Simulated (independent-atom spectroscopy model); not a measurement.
**Angle-resolved photoemission from 1.7 nm Co on Al₂O₃**

Model calculation of the angle-resolved photoelectron peak ratio of a uniform film on a substrate, with effective attenuation lengths from TPP-2M inelastic mean free paths (nominal band gaps) corrected for elastic scattering by the single-scattering albedo, Dirac-Hartree-Slater cross sections, magic-angle geometry in the dipole approximation. Angles are from the surface normal. Film Co (7.93 g/cm³) on Al₂O₃ (3.95 g/cm³), photon energy 1253.6 eV, peaks Co 2p3/2 (film) and O 1s (substrate).

Attenuation lengths: 0.697 nm for the film peak in the film, 0.975 nm for the substrate peak in the film and 1.62 nm in the substrate.

The ratio is R = R∞·[1 − exp(−d/(L_f cos θ))]/exp(−d/(L_s cos θ)), with L_f and L_s the first two lengths and R∞ = 2.075 the ratio of the bulk signals, which holds the third.

```tsv
emission angle (°)	film/substrate ratio
0	10.8
10	11.2
20	12.3
30	14.6
40	19.4
45	23.7
50	30.6
55	42.8
```
